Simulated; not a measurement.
Input file for the program:

Input:
```yaml
crystal:
  lattice:
    - [0.0, 2.0006872622, 2.0006872622]
    - [2.0006872622, 0.0, 2.0006872622]
    - [2.0006872622, 2.0006872622, 0.0]
  atoms:
    - { symbol: Ti, position: [0.0, 0.0, 0.0] }
kpoints:
  mp_grid: { grid: [17, 17, 17] }
  band_path:
    path:
      - [[0.0, 0.0, 0.0], [0.5, 0.0, 0.5], [0.625, 0.25, 0.625]]  # Γ-X-U
      - [[0.375, 0.375, 0.75], [0.0, 0.0, 0.0], [0.5, 0.5, 0.5], [0.5, 0.25, 0.75], [0.5, 0.0, 0.5]]  # K-Γ-L-W-X
    npoints: 18
basis: { xc_grid: 2 }
hamiltonian:
  xc: lda
  pseudopotentials: { kind: paw }
scf:
  n_extra_bands: 8
  convergence: { dr2_threshold: 0.0000000001 }
  occupations: { method: gaussian, width: 0.1 }
checkpoint: { write: metal.run }
output:
  forces: true
  stress: true
  eigenvalues: true
  cutoff_correction: 700 eV
  dos:
    e_range: [-15.0, 12.0]
    de: 0.05
    nscf_kmesh: { grid: [27, 27, 27] }
    projected: { site_lists: { cell: [Ti] } }
```

Output (shortened):

```
Pseudopotential: Ti, paw, valence charge 12
Functional definition: SPW92
Crystal: 1 atoms, lattice volume = 16.016 Å³
Basis set: ecut = 420 eV, 331 PW (Γ), exchange–correlation on 40×40×40 points (8 copies of the dense FFT grid, shifted against one another)
Bands: 14, of which v1, the nominal top of the filled ones, is band 6 counted from 1 (5 counted from 0)
Symmetry: 48 space group operations
Space group: Fm-3m (ITA 225), of the structure as read, at distance tolerance 2.5e-5 Å
k-points: 165 of 4913
SCF iter   1: F=—  HF=-2450.254849 eV  |F-HF|=—  |Δ(HF+E_count)|=         —  Δρ=5.93e-3  dr2=1.98e-3  ethr=1.77e-3  ⟨swp⟩=4.9  Hψ=10911  notcnv=0
preconditioner: auto → none
SCF iter   2: F=—  HF=-2450.254579 eV  |F-HF|=—  |Δ(HF+E_count)|=   2.69e-4  Δρ=2.48e-3  dr2=3.66e-4  ethr=1.65e-5  ⟨swp⟩=1.0  Hψ=3636  notcnv=0  defer=64
SCF iter   3: F=—  HF=-2450.254630 eV  |F-HF|=—  |Δ(HF+E_count)|=   5.10e-5  Δρ=9.99e-4  dr2=8.23e-5  ethr=3.05e-6  ⟨swp⟩=1.8  Hψ=2069  notcnv=0  defer=64
SCF iter   4: F=—  HF=-2450.254610 eV  |F-HF|=—  |Δ(HF+E_count)|=   2.07e-5  Δρ=4.95e-5  dr2=1.12e-7  ethr=6.86e-7  ⟨swp⟩=2.8  Hψ=2837  notcnv=0  defer=64
SCF iter   5: F=—  HF=-2450.254612 eV  |F-HF|=—  |Δ(HF+E_count)|=   2.12e-6  Δρ=8.05e-6  dr2=6.76e-9  ethr=9.30e-10  ⟨swp⟩=2.8  Hψ=2836  notcnv=0  defer=64
SCF iter   6: F=-2450.254612 eV  HF=-2450.254612 eV  |F-HF|=5.00e-12  |Δ(HF+E_count)|=   2.17e-9  Δρ=4.80e-7  dr2=7.32e-12  ethr=1.00e-12  ⟨swp⟩=5.7  Hψ=9602  notcnv=0
SCF 1 converged in 6 iterations: F = -2450.254612 eV  dr2 = 7.32e-12
NSCF: frozen V_eff on 110 k-points
NSCF: frozen V_eff on 560 k-points
SCF converged after 6 iterations
Free energy (F): -2450.254612 eV
Harris-Foulkes:  -2450.254612 eV  (|F-HF|=5.00e-12)
Internal energy: -2450.247034 eV  (E = F + TS)
E sigma→0 (E₀):  -2450.250823 eV
Entropy (-TS):   -0.007578 eV (-7.578 meV/atom)
Estimated correction to a cutoff of 700 eV: -0.000842 eV
Fermi energy:    14.285499 eV
--- Per-component energies (eV) ---
  E_band       = -141.342560
  E_kinetic    = 274.463685
  E_local      = -772.245036  (includes V_loc(G=0)·N_el)
  E_nonlocal   = 12.399727
  E_hartree    = 319.349407
  E_xc         = -97.197009
  E_vxc        = -122.343612  (∫ρ·V_xc dr)
  E_paw        = -999.385113  (= ΣΔE_a)
  E_vpaw       = -172.316235  (= ΣTr[D̂ρ^β])
  E_aug_tail   = 0.000126  (compensation charges beyond the density's cutoff)
  E_ewald      = -1187.958772
  E_core_change = 0.325950  (= ΣΔE_core)
  E_smearing   = -0.007578  (= −TS)
  E_closure    =  0.000000  (closes the sum)
  Σ components = -2450.254612   (vs F -2450.254612, Δ=0.00e0)
  [band-id]    e_kinetic+e_local+e_nonlocal+2·e_hartree+e_vxc+e_vpaw+e_augmentation_tail = -141.342529   (vs E_band -141.342560, Δ=3.08e-5)
--- Forces (eV/Å), atoms counted from 1 ---
  atom   1  Ti     0.00000000     0.00000000     0.00000000
  max |Σ_I F_I| component: 0.0 eV/Å
--- Stress (GPa, compression-positive) ---
       -0.000317       0.000000       0.000000
        0.000000      -0.000317       0.000000
        0.000000       0.000000      -0.000317
  P = ⅓ Tr σ = -0.0003 GPa (-0.003 kbar)
--- Band table (eV; the first three rows and the last of 165) ---
  k-point 0: bands = ["-41.6960", "-17.7541", "-17.7541", "-17.7541", "8.1001", "15.1688", "15.1688", "15.1688", "16.9709", "16.9709", "30.0792", "34.8696", "34.8696", "34.8696"]
  k-point 1: bands = ["-41.6900", "-17.7857", "-17.7579", "-17.7579", "8.2213", "15.0917", "15.2145", "15.2145", "16.9404", "16.9404", "30.1986", "33.9485", "34.9661", "34.9661"]
  k-point 2: bands = ["-41.6729", "-17.8759", "-17.7690", "-17.7690", "8.5742", "14.8854", "15.3306", "15.3306", "16.8752", "16.8752", "30.4352", "32.3360", "35.2258", "35.2258"]
  k-point 164: bands = ["-41.4592", "-18.3596", "-18.3033", "-18.0729", "12.5658", "13.7014", "14.0142", "16.5780", "18.4874", "22.8592", "23.8206", "25.6842", "25.9751", "37.2781"]
```

Cost: very roughly 8 core-seconds on shared cores.

The workflow started from an entry of the Crystallography Open Database (COD), which files this formula under 3 space groups. It is not the phase usual at ambient conditions (space group No. 194). The cell was relaxed with LDA under the symmetry of its start; whether a distortion lowers the energy is not shown. The run is not spin-polarised.

Potentials: the later of the program's two PAW sets.

The program is a plane-wave DFT code.
